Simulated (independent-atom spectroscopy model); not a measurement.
## X-ray reflectivity of WS₂ / BaTiO₃ / SiO₂

Simulated: specular X-ray reflectivity by Parratt recursion with Névot-Croce roughness and Henke factors; no beam divergence or background; θ is the grazing angle of incidence, not 2θ. Photon energy 10000 eV; layers from the top.

```
 layer  density (g/cm³)  thickness (nm)  roughness of its top (nm)
   WS₂             6.44            12.2                       0.81
BaTiO₃             5.29            25.4                       0.49
  SiO₂              2.2       substrate                       0.34
```

| θ (°) | log₁₀ R |
| --- | --- |
| 0.07 | -0.01 |
| 0.09 | -0.02 |
| 0.11 | -0.02 |
| 0.13 | -0.03 |
| 0.15 | -0.03 |
| 0.17 | -0.04 |
| 0.19 | -0.05 |
| 0.21 | -0.06 |
| 0.23 | -0.09 |
| 0.25 | -0.17 |
| 0.27 | -0.55 |
| 0.29 | -0.62 |
| 0.31 | -1.11 |
| 0.33 | -1.34 |
| 0.35 | -1.26 |
| 0.37 | -1.78 |
| 0.39 | -2.09 |
| 0.41 | -1.69 |
| 0.43 | -1.83 |
| 0.45 | -2.44 |
| 0.47 | -2.27 |
| 0.49 | -1.99 |
| 0.51 | -2.15 |
| 0.53 | -2.77 |
| 0.55 | -2.83 |
| 0.57 | -2.45 |
| 0.59 | -2.53 |
| 0.61 | -3.14 |
| 0.63 | -3.54 |
| 0.65 | -2.85 |
| 0.67 | -2.79 |
| 0.69 | -3.19 |
| 0.71 | -3.98 |
| 0.73 | -3.21 |
| 0.75 | -2.97 |
| 0.77 | -3.16 |
| 0.79 | -3.90 |
| 0.81 | -4.01 |
| 0.83 | -3.40 |
| 0.85 | -3.37 |

The reflectivity stays below one half from 0.27° on. Away from its ends the grid shows 7 minima deeper than 0.02 in log₁₀ R, and log₁₀ R is -3.4 at 0.85°.
